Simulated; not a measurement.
Starting cell, CaTiO₃ (cubic perovskite):

```
CaTiO3
1.0
    3.84096     0.00000     0.00000
    0.00000     3.84096     0.00000
    0.00000     0.00000     3.84096
Ca Ti O
1 1 3
Cartesian
  0.00000   0.00000   0.00000
  1.92048   1.92048   1.92048
  0.00000   1.92048   1.92048
  1.92048   1.92048   0.00000
  1.92048   0.00000   1.92048
```

In this cell atom 5 (O, nearest neighbour Ti at 1.920 Å; its periodic images, 3.8 Å or more away, move with it) is moved by s along Cartesian z, unit vector (0.000, 0.000, 1.000); all other atoms and the cell stay fixed.

The numbers are results of PBEsol (plane waves to 420 eV, PAW, scalar-relativistic), not measurements. k mesh 7×7×7 (Γ-centred), Fermi-Dirac smearing 0.05 eV. The energy includes the smearing's −TS. CaTiO3 is run without spin polarisation. CaTiO3 was relaxed with its symmetry unable to fall. This is a high-temperature form of CaTiO3. ΔE is measured from the undisplaced structure.

The scan covers s from -0.380 to 0.380 Å in 11 points.

Problem. Is this a single well or a double well?

Solution. A single well with its minimum at or next to zero displacement.

Problem. Is the energy the same for equal positive and negative displacements?

Solution. Even: the same for both signs. With its periodic images moving along, the atom's site symmetry in this cell is 4/mmm.

Problem. What force acts on the atom along the line at s = -0.380 Å?

Solution. 1.31 eV/Å.

Problem. What is the energy change at s = 0.380 Å?

Solution. 220.1 meV/cell.

Problem. What is the force constant k = d²E/ds² of this move at s = 0?

Solution. 2.50 eV/Å².

(A displaced cell: forces are minus the slopes of the energy, force constants its curvatures, and phonons follow from these.)
